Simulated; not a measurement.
# Polymorphs of InGaSe

Level of theory: DFT PBE, scalar-relativistic, plane waves, PAW. Settings: cutoff 420 eV, Γ-centred meshes spaced at most about 0.3 Å⁻¹, and about 0.25 Å⁻¹ or finer for metals (2π included), Gaussian smearing. No spin polarisation.

Formation energies are uncorrected and refer to the elements' standard structures at the same level.

These are static total energies at zero pressure. The comparison covers the computed candidates alone. For metals, differences of a few meV/atom aren't resolved. The reference form of Se is held partly by dispersion forces, which this level lacks.

Invented guesses were relaxed alike, and ends that match in structure were merged. ΔE counts from the first row. Coordination counts Se atoms around Ga and In (those within 1.25 times the shortest such distance or 1.15 times the sum of covalent radii, 1.27 where that leaves under three; a plus sign parts nearer from farther groups; the shortest distance is added where it exceeds 1.18 times the sum of covalent radii). The ends were matched against large subsets of the Crystallography Open Database and the Materials Project, so a missing match doesn't prove that a structure is unreported.

| # | reached from | type and space group | atoms | Å³/atom | coordination | ΔE (meV/atom) | gap on mesh (eV) | in databases |
| --- | --- | --- | --- | --- | --- | --- | --- | --- |
| 1 | a cell proposed by chemical analogy | P3m1 (No. 156) | 3 | 25.4 | In 3, Ga 3 | 0 | 0.00 | no match |
| 2 | CaSnHg type (P6_3mc) | P6_3mc (No. 186) | 6 | 25.4 | In 3, Ga 3 | 11 | 0.00 | no match |
| 3 | NbCrN type (P4mm), changed on relaxing | P4/nmm (No. 129) | 6 | 25.3 | In 5, Ga 1 | 58 | 0.00 | no match |
| 4 | BaSF type (C2/m), changed on relaxing | Fmmm (No. 69) | 6 | 24.1 | In 5, Ga 2 from 3.2 Å | 68 | 0.00 | no match |
| 5 | BiOF type (Pmn2_1), changed on relaxing | Pmmn (No. 59) | 6 | 25.3 | In 1, Ga 2+2 | 71 | 0.00 | no match |
| 6 | MnFeAs type (P4/nmm) | P4/nmm (No. 129) | 6 | 24.5 | In 1+4, Ga 4 from 3.2 Å | 74 | 0.00 | no match |
| 7 | PrAgPb type (P6_3mc), changed on relaxing | P6_3/mmc (No. 194) | 6 | 24.5 | In 5, Ga 3 from 3.1 Å | 167 | 0.00 | no match |
| 8 | EuAgSb type (P6_3/mmc) | P6_3/mmc (No. 194) | 6 | 24.7 | In 5, Ga 6 from 3.4 Å | 171 | 0.00 | no match |
| 9 | LaCuSi type (P-6m2) | P-6m2 (No. 187) | 3 | 26.6 | In 6 from 3.4 Å, Ga 3 | 187 | 0.00 | no match |
| 10 | PrNiAs type (P-6m2) | P-6m2 (No. 187) | 3 | 26.5 | In 3, Ga 6 from 3.4 Å | 254 | 0.00 | no match |
| 11 | BaAlSi type (P-6m2) | P-6m2 (No. 187) | 3 | 25.6 | In 6 from 3.4 Å, Ga 6 from 3.4 Å | 296 | 0.00 | no match |
| 12 | random cell | P4/mmm (No. 123) | 3 | 29.0 | In 8 from 3.9 Å, Ga 2 | 300 | 0.00 | no match |

The lowest: Space group P3m1 (No. 156), trigonal, a = 4.054 Å, c = 5.357 Å. In has 3 Se at 3.01 Å and 3 Ga at 3.08 Å; Ga is surrounded by 3 Se at 2.76 Å and 3 In at 3.08 Å; around Se lie 3 Ga at 2.76 Å and 3 In at 3.01 Å. Its energy over the elements is −0.28 eV/atom. Whether it is stable depends on the other phases of the system, which aren't compared here. An observed structure of this formula, if there is one, may be missing.

```
In Ga Se
1.0
     4.05407    0.00000    0.00000
    -2.02703    3.51092    0.00000
     0.00000    0.00000    5.35689
In Ga Se
1 1 1
Direct
  0.33333 0.66667 0.33963
  0.66667 0.33333 0.71284
  0.00000 0.00000 0.98752
```

The second: Space group P6_3mc (No. 186), hexagonal, a = 3.969 Å, c = 11.172 Å. In has 3 Se at 3.05 Å and 3 Ga at 3.11 Å; Ga has 3 Se at 2.73 Å and 3 In at 3.11 Å; Se has 3 Ga at 2.73 Å and 3 In at 3.05 Å. Counting Se atoms around Ga and In, the first and the second both have In 3, Ga 3. Cells relaxed within their symmetry can be saddle points. Some candidate types were left out of the draw beforehand, so a known form may be missing.
